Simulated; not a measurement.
ZnO:
```yaml
crystal:
  lattice:
    - [0.00000, 2.13246, 2.13246]
    - [2.13246, 0.00000, 2.13246]
    - [2.13246, 2.13246, 0.00000]
  atoms:
    - { symbol: Zn, position: [0.50000, 0.50000, 0.50000] }
    - { symbol: O, position: [0.00000, 0.00000, 0.00000] }
```

This is the PBEsol-relaxed structure.

### Question
All from plane-wave PAW PBEsol, unless another level is named. Estimate the vibrational entropy at 300 K.

### Answer
24.5 J/(K·mol of atoms).

### Question
What about the Debye temperature from the elastic constants?

### Answer
494 K.

### Question
Predict the zero-point energy.

### Answer
48.0 meV/atom.

Space group Fm-3m (rock salt). This is a known high-pressure phase of the composition, computed here at zero pressure and temperature. The PBEsol relaxation kept the symmetry of its start; phonons on a q-mesh show no instability.

Potentials: the later of the program's two PAW sets.
